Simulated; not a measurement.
A starting guess for ZrAg:

```xyz
4
Lattice="1.7124 -5.2070 0.0000 1.7124 5.2070 0.0000 0.0000 0.0000 4.2979" Properties=species:S:1:pos:R:3 pbc="T T T"
Zr     1.7124    -1.4476     1.0745
Ag     1.7124    -4.3531     1.0745
Zr     1.7124     1.4476     3.2234
Ag     1.7124     4.3531     3.2234
```

Task: What pressure and largest force component does PBE (plane waves, PAW) find here?

Result: 12.6 GPa and 1.37 eV/Å.

Task: Cell and atoms are relaxed under the start's symmetry. What changes?

Result: The volume grows by 5.5 % and the energy changes by -178 meV/atom; space group Cmcm. Structure at the end of this first relaxation, on a coarse k-mesh:
```xyz
4
Lattice="1.4592 -5.7944 0.0000 1.4592 5.7944 0.0000 0.0000 0.0000 4.7821" Properties=species:S:1:pos:R:3 pbc="T T T"
Zr     1.4592    -1.8940     1.1955
Ag     1.4592    -4.9785     1.1955
Zr     1.4592     1.8940     3.5865
Ag     1.4592     4.9785     3.5865
```

The start of the workflow was typed in or built on a structure type; neither database checked (COD, Materials Project) lists it. COD files the formula under space group No. 129, so this cell is another polymorph or a model. Whether it is the stable phase at ambient conditions was not checked. Symmetry was held in the PBE relaxation; its stability against distortions is not shown here. No spin polarisation was allowed.

Potentials: the earlier of the program's two PAW sets.
